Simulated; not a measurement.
**How the vibrations of LiGa change with volume**

Level of theory: DFT LDA, scalar-relativistic, plane waves, PAW. Settings: 420 eV plane-wave cutoff, Γ-centred 12×12×12 mesh, Fermi-Dirac smearing of 0.15 eV. No spin polarisation. Phonons by linear response, acoustic sum rule imposed.

The cell, relaxed at this level:
Space group Fd-3m:1 (No. 227). a = 6.055 Å, b = 6.055 Å, c = 6.055 Å, α = 90.00°, β = 90.00°, γ = 90.00°
| atom | site | symmetry | x | y | z |
| --- | --- | --- | --- | --- | --- |
| Li | 8b | -43m | 0.0000 | 0.0000 | 0.5000 |
| Ga | 8a | -43m | 0.5000 | 0.0000 | 0.5000 |

In a metal, frequencies depend on the k mesh and the smearing, soft modes most.

Cells at 0.98 and 1.02 times the equilibrium volume were relaxed in shape and atoms as far as symmetry leaves them free; γ = −d ln ν / d ln V, modes matched by rank.

(1) Give the optical frequencies at Γ (cm⁻¹) at the three volumes and the mode Grüneisen parameters.

(2) What pressures hold the two strained cells, and what bulk modulus follows?

Answers

(1)
| 0.98 V | V | 1.02 V | γ | degeneracy |
| --- | --- | --- | --- | --- |
| 188 | 182 | 177 | 1.55 | 3 |
| 268 | 259 | 251 | 1.67 | 3 |
| 384 | 374 | 365 | 1.24 | 3 |

(2) 1.13 GPa at 0.98 V and -1.01 GPa at 1.02 V, so B = −dP/d ln V ≈ 54 GPa.

Wall-clock times, where recorded: LDA single point (2 runs, 4 atoms), 4.7 to 4.8 s each; LDA cell relaxation (4 atoms), 16 s; LDA phonon run (3 runs), 55 to 57 s each. They ran on one thread of Arm Neoverse V2. This isn't a like-for-like benchmark. The hosts were shared, so the times are rough. The program was a development build.
